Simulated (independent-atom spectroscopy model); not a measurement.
## X-ray reflectivity of Bi₂Se₃ / ZnSe / Be / WSe₂ / Si

Calculated: specular X-ray reflectivity by Parratt recursion with Névot-Croce roughness and Henke factors; no beam divergence or background; θ is the grazing angle of incidence, not 2θ. Photon energy 10000 eV; layers from the top.

```csv
layer,density (g/cm³),thickness (nm),roughness of its top (nm)
Bi₂Se₃,6.42,4.82,0.26
ZnSe,4.78,1.73,0.58
Be,1.74,37.3,0.58
WSe₂,9.04,3.11,0.21
Si,2.33,substrate,0.34
```

| θ (°) | log₁₀ R |
| --- | --- |
| 0.07 | -0.02 |
| 0.09 | -0.02 |
| 0.11 | -0.03 |
| 0.13 | -0.04 |
| 0.15 | -0.06 |
| 0.17 | -0.04 |
| 0.19 | -0.14 |
| 0.21 | -0.62 |
| 0.23 | -0.19 |
| 0.25 | -0.40 |
| 0.27 | -1.28 |
| 0.29 | -0.41 |
| 0.31 | -0.50 |
| 0.33 | -1.41 |
| 0.35 | -0.98 |
| 0.37 | -0.67 |
| 0.39 | -0.97 |
| 0.41 | -4.04 |
| 0.43 | -1.18 |
| 0.45 | -1.02 |
| 0.47 | -1.50 |
| 0.49 | -2.46 |
| 0.51 | -1.46 |
| 0.53 | -1.44 |
| 0.55 | -2.00 |
| 0.57 | -2.14 |
| 0.59 | -1.74 |
| 0.61 | -1.90 |
| 0.63 | -2.38 |
| 0.65 | -2.08 |
| 0.67 | -1.98 |
| 0.69 | -2.40 |
| 0.71 | -2.64 |
| 0.73 | -2.15 |
| 0.75 | -2.18 |
| 0.77 | -2.88 |
| 0.79 | -2.87 |
| 0.81 | -2.31 |
| 0.83 | -2.39 |
| 0.85 | -3.26 |
| 0.87 | -3.14 |
| 0.89 | -2.55 |
| 0.91 | -2.67 |
| 0.93 | -3.61 |
| 0.95 | -3.46 |
| 0.97 | -2.88 |
| 0.99 | -3.03 |
| 1.01 | -4.06 |
| 1.03 | -3.79 |
| 1.05 | -3.28 |

The reflectivity stays below one half from 0.25° on. Away from its ends the grid shows 12 minima deeper than 0.02 in log₁₀ R, and log₁₀ R is -3.3 at 1.05°. Above the critical angle this step would barely resolve the fastest fringes.
